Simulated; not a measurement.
ScCuO2:
```cif
data_CuO2Sc
_chemical_formula_sum 'Sc1 Cu1 O2'
_space_group_name_H-M_alt 'P 1'
_space_group_IT_number 1
_cell_length_a 5.93931
_cell_length_b 5.93931
_cell_length_c 5.93931
_cell_angle_alpha 31.278
_cell_angle_beta 31.278
_cell_angle_gamma 31.278
loop_
_space_group_symop_operation_xyz
  'x, y, z'
loop_
_atom_site_label
_atom_site_type_symbol
_atom_site_fract_x
_atom_site_fract_y
_atom_site_fract_z
_atom_site_occupancy
Sc1 Sc 0.50000 0.50000 0.50000 1
Cu1 Cu 0.00000 0.00000 0.00000 1
O1 O 0.89300 0.89300 0.89300 1
O2 O 0.10700 0.10700 0.10700 1
```

Relaxed with PBEsol.

Task: Give the optical modes at the zone centre with their infrared activity from DFPT, PBEsol in a plane-wave PAW code.

Result: Transverse frequencies, without the LO–TO term; a row sums one degenerate level.

```csv
ω (cm⁻¹),degeneracy,IR ((D/Å)²/amu),activity,symmetry
134,2,0.54,IR,Eu
334,1,4.16,IR,A2u
349,2,51.10,IR,Eu
386,2,0.00,IR-inactive,Eg
631,1,17.36,IR,A2u
693,1,0.00,IR-inactive,A1g
```

Task: How high does the top mode go among those that the LO–TO term moves?

Result: 542 cm⁻¹ for q along x, 542 cm⁻¹ for q along y, 736 cm⁻¹ for q along z.

Space group R-3m. The first step of the workflow began from a Materials Project structure, measured or hypothetical; the Crystallography Open Database files this formula in space group No. 166, but the cells were not matched. Whether it is the stable phase at ambient conditions was not checked. The cell was relaxed with PBEsol under the symmetry of its start; of distortions, only those at the zone centre were tested. The run is not spin-polarised. No Hubbard U is applied.

Potentials: the later of the program's two PAW sets.
